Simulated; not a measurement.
A starting guess for TePd:

```
CELL_PARAMETERS angstrom
      1.71834    -5.22494     0.00000
      1.71834     5.22494     0.00000
      0.00000     0.00000     4.31267
ATOMIC_POSITIONS crystal
  Te 0.63900 0.36100 0.25000
  Pd 0.91800 0.08200 0.25000
  Te 0.36100 0.63900 0.75000
  Pd 0.08200 0.91800 0.75000
```

What pressure and largest force component does PBE in a plane-wave PAW code find here?

9.7 GPa and 0.77 eV/Å.

Cell and atoms are relaxed under the start's symmetry. What changes?

The volume grows by 8.3 % and the energy changes by -88 meV/atom; space group Cmcm. Structure at the end of this first relaxation, on a coarse k-mesh:
```
CELL_PARAMETERS angstrom
      1.91270    -5.32888     0.00000
      1.91270     5.32888     0.00000
      0.00000     0.00000     4.11239
ATOMIC_POSITIONS crystal
  Te 0.64144 0.35856 0.25000
  Pd 0.90051 0.09949 0.25000
  Te 0.35856 0.64144 0.75000
  Pd 0.09949 0.90051 0.75000
```

The start of the workflow was typed in or built on a structure type; neither database checked (COD, Materials Project) lists it. COD files the formula under space group No. 194, so this cell is another polymorph or a model. Whether it is the stable phase at ambient conditions was not checked. The cell was relaxed with PBE under the symmetry of its start; its stability against distortions is not shown here. The run is not spin-polarised. Spin–orbit coupling is left out wherever it is not named.

Potentials: the earlier of the program's two PAW sets.
